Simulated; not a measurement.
Input, command and steps of a relaxation.

```yaml
crystal:
  lattice:
    - [6.4391021194, 0.0, 0.0]
    - [-3.2195510597, 5.5764260129, 0.0]
    - [0.0, 0.0, 3.9208844246]
  atoms:
    - { symbol: Ca, position: [0.3333333333, 0.6666666667, 0.0] }
    - { symbol: Ca, position: [0.6666666667, 0.3333333333, 0.0] }
    - { symbol: Mg, position: [0.0, 0.0, 0.0] }
    - { symbol: Ag, position: [0.5, 0.0, 0.5] }
    - { symbol: Ag, position: [0.5, 0.5, 0.5] }
    - { symbol: Ag, position: [0.0, 0.5, 0.5] }
basis:
  ecutwfc: 420
kpoints:
  mp_grid: { grid: [3, 3, 4] }
hamiltonian:
  xc: pbe
scf:
  occupations: { method: gaussian, width: 0.1 }
  lower_state_search: "off"
output:
  forces: true
  stress: true
  eigenvalues: true
relax:
  adjacent_minimum: "off"
  f_tol: 0.04
  max_steps: 70
  cell: { stress_tol: 0.4 }
```

```bash
dft run input.yaml --threads 1 --pin off --max-ram 2560MiB --backend cpu --events-out ev --progress --plain --runs-dir out
```

Method: DFT PBE, scalar-relativistic, plane waves, PAW.

Of 12 frames 9 are shown, positions in Å and forces in eV/Å; the SCF threshold varies from step to step. Steps run on the plane waves of an earlier cell, with a Pulay correction in the pressure. The basis is chosen afresh for the last frame, the zero of the energies, and at times for earlier ones too; energy and pressure step there, also at an unchanged geometry. Here that happened at step 9 (-16 meV/atom, 1.0 GPa); the frames before carry an error of that size.

```xyz
6
Lattice="6.4391 0.0000 0.0000 -3.2196 5.5764 0.0000 0.0000 0.0000 3.9209" Properties=species:S:1:pos:R:3:forces:R:3 pbc="T T T" step=1 free_energy_over_end_meV_per_atom=333.27 pressure_GPa=11.75
Ca    0.0000    3.7176    0.0000    0.0000    0.0000    0.0000
Ca    3.2196    1.8588    0.0000    0.0000    0.0000    0.0000
Mg    0.0000    0.0000    0.0000    0.0000    0.0000    0.0000
Ag    3.2196    0.0000    1.9604    0.0000    0.0000    0.0000
Ag    1.6098    2.7882    1.9604    0.0000    0.0000    0.0000
Ag   -1.6098    2.7882    1.9604    0.0000    0.0000    0.0000
6
Lattice="6.5605 0.0000 0.0000 -3.2802 5.6815 0.0000 0.0000 0.0000 4.1146" Properties=species:S:1:pos:R:3:forces:R:3 pbc="T T T" step=2 free_energy_over_end_meV_per_atom=191.64 pressure_GPa=6.06
Ca    0.0000    3.7877    0.0000    0.0000    0.0000    0.0000
Ca    3.2802    1.8938    0.0000    0.0000    0.0000    0.0000
Mg    0.0000    0.0000    0.0000    0.0000    0.0000    0.0000
Ag    3.2802    0.0000    2.0573    0.0000    0.0000    0.0000
Ag    1.6401    2.8408    2.0573    0.0000    0.0000    0.0000
Ag   -1.6401    2.8408    2.0573    0.0000    0.0000    0.0000
6
Lattice="6.6052 0.0000 0.0000 -3.3026 5.7203 0.0000 0.0000 0.0000 4.3057" Properties=species:S:1:pos:R:3:forces:R:3 pbc="T T T" step=3 free_energy_over_end_meV_per_atom=120.92 pressure_GPa=2.73
Ca    0.0000    3.8135    0.0000    0.0000    0.0000    0.0000
Ca    3.3026    1.9068    0.0000    0.0000    0.0000    0.0000
Mg    0.0000    0.0000    0.0000    0.0000    0.0000    0.0000
Ag    3.3026    0.0000    2.1528    0.0000    0.0000    0.0000
Ag    1.6513    2.8601    2.1528    0.0000    0.0000    0.0000
Ag   -1.6513    2.8601    2.1528    0.0000    0.0000    0.0000
6
Lattice="6.4473 0.0000 0.0000 -3.2237 5.5835 0.0000 0.0000 0.0000 4.6903" Properties=species:S:1:pos:R:3:forces:R:3 pbc="T T T" step=5 free_energy_over_end_meV_per_atom=44.70 pressure_GPa=-0.78
Ca    0.0000    3.7224    0.0000    0.0000    0.0000    0.0000
Ca    3.2237    1.8612    0.0000    0.0000    0.0000    0.0000
Mg    0.0000    0.0000    0.0000    0.0000    0.0000    0.0000
Ag    3.2237    0.0000    2.3451    0.0000    0.0000    0.0000
Ag    1.6118    2.7918    2.3451    0.0000    0.0000    0.0000
Ag   -1.6118    2.7918    2.3451    0.0000    0.0000    0.0000
6
Lattice="6.2298 0.0000 0.0000 -3.1149 5.3952 0.0000 0.0000 0.0000 4.8815" Properties=species:S:1:pos:R:3:forces:R:3 pbc="T T T" step=6 free_energy_over_end_meV_per_atom=29.50 pressure_GPa=-1.26
Ca    0.0000    3.5968    0.0000    0.0000    0.0000    0.0000
Ca    3.1149    1.7984    0.0000    0.0000    0.0000    0.0000
Mg    0.0000    0.0000    0.0000    0.0000    0.0000    0.0000
Ag    3.1149    0.0000    2.4408    0.0000    0.0000    0.0000
Ag    1.5574    2.6976    2.4408    0.0000    0.0000    0.0000
Ag   -1.5574    2.6976    2.4408    0.0000    0.0000    0.0000
6
Lattice="6.1681 0.0000 0.0000 -3.0840 5.3417 0.0000 0.0000 0.0000 4.7917" Properties=species:S:1:pos:R:3:forces:R:3 pbc="T T T" step=7 free_energy_over_end_meV_per_atom=26.53 pressure_GPa=0.52
Ca    0.0000    3.5611    0.0000    0.0000    0.0000    0.0000
Ca    3.0840    1.7806    0.0000    0.0000    0.0000    0.0000
Mg    0.0000    0.0000    0.0000    0.0000    0.0000    0.0000
Ag    3.0840    0.0000    2.3958    0.0000    0.0000    0.0000
Ag    1.5420    2.6708    2.3958    0.0000    0.0000    0.0000
Ag   -1.5420    2.6708    2.3958    0.0000    0.0000    0.0000
6
Lattice="6.1849 0.0000 0.0000 -3.0924 5.3562 0.0000 0.0000 0.0000 4.8153" Properties=species:S:1:pos:R:3:forces:R:3 pbc="T T T" step=8 free_energy_over_end_meV_per_atom=26.02 pressure_GPa=0.04
Ca    0.0000    3.5708    0.0000    0.0000    0.0000    0.0000
Ca    3.0924    1.7854    0.0000    0.0000    0.0000    0.0000
Mg    0.0000    0.0000    0.0000    0.0000    0.0000    0.0000
Ag    3.0924    0.0000    2.4076    0.0000    0.0000    0.0000
Ag    1.5462    2.6781    2.4076    0.0000    0.0000    0.0000
Ag   -1.5462    2.6781    2.4076    0.0000    0.0000    0.0000
6
Lattice="6.1433 0.0000 0.0000 -3.0716 5.3202 0.0000 0.0000 0.0000 4.9285" Properties=species:S:1:pos:R:3:forces:R:3 pbc="T T T" step=10 free_energy_over_end_meV_per_atom=2.99 pressure_GPa=0.56
Ca    0.0000    3.5468    0.0000    0.0000    0.0000    0.0000
Ca    3.0716    1.7734    0.0000    0.0000    0.0000    0.0000
Mg    0.0000    0.0000    0.0000    0.0000    0.0000    0.0000
Ag    3.0716    0.0000    2.4642    0.0000    0.0000    0.0000
Ag    1.5358    2.6601    2.4642    0.0000    0.0000    0.0000
Ag   -1.5358    2.6601    2.4642    0.0000    0.0000    0.0000
6
Lattice="6.1165 0.0000 0.0000 -3.0582 5.2970 0.0000 0.0000 0.0000 5.0363" Properties=species:S:1:pos:R:3:forces:R:3 pbc="T T T" step=12 free_energy_over_end_meV_per_atom=0.00 pressure_GPa=0.04
Ca    0.0000    3.5314    0.0000    0.0000    0.0000    0.0000
Ca    3.0582    1.7657    0.0000    0.0000    0.0000    0.0000
Mg    0.0000    0.0000    0.0000    0.0000    0.0000    0.0000
Ag    3.0582    0.0000    2.5181    0.0000    0.0000    0.0000
Ag    1.5291    2.6485    2.5181    0.0000    0.0000    0.0000
Ag   -1.5291    2.6485    2.5181    0.0000    0.0000    0.0000
```

The start puts this composition into another compound's structure type, which needn't suit it. At the end the space group is P6/mmm (tolerance 0.05 Å).

Time: 110 s on 1 thread of AMD EPYC (Zen 3), on a shared host, peak memory 0.47 GiB.

The k mesh is coarse.